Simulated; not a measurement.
Values for one crystal, relaxed and computed with plane-wave PAW r²SCAN; other levels are named.

| Item | Value |
|---|---|
| Volume per atom | 9.42 Å³ |
| Band gap | 1.78 eV (smallest direct gap 1.78 eV) |
| Conduction-band minimum | on the Γ–X line, 96 % of the way from Γ (6 equivalent valleys) |
| Valence-band maximum | at X |
| Formation energy from the elements (no fitted shifts) | -1.81 eV/atom |

Problem. Which compound is it?
A. SrTiO3, cubic perovskite
B. CaMgAsO4F, C2/c (Pearson symbol mS32)
C. Ba2InOsO6, Fm-3m (Ba on 8c, In on 4b, Os on 4a, O on 24e)
D. MgCo2O4, spinel

Solution. D, MgCo2O4, spinel

Space group Fd-3m (spinel). The workflow started from a Materials Project entry (that database holds measured and hypothetical structures alike); the Crystallography Open Database copy checked does not list it. Its standing as an ambient phase is unchecked. The cell was relaxed with r²SCAN under the symmetry of its start; its stability against distortions is not shown here. The run is not spin-polarised. No Hubbard U is applied. The references are the lowest solids computed at this level, not always the standard phases (solids in place of the gases).

Potentials: the later of the program's two PAW sets.
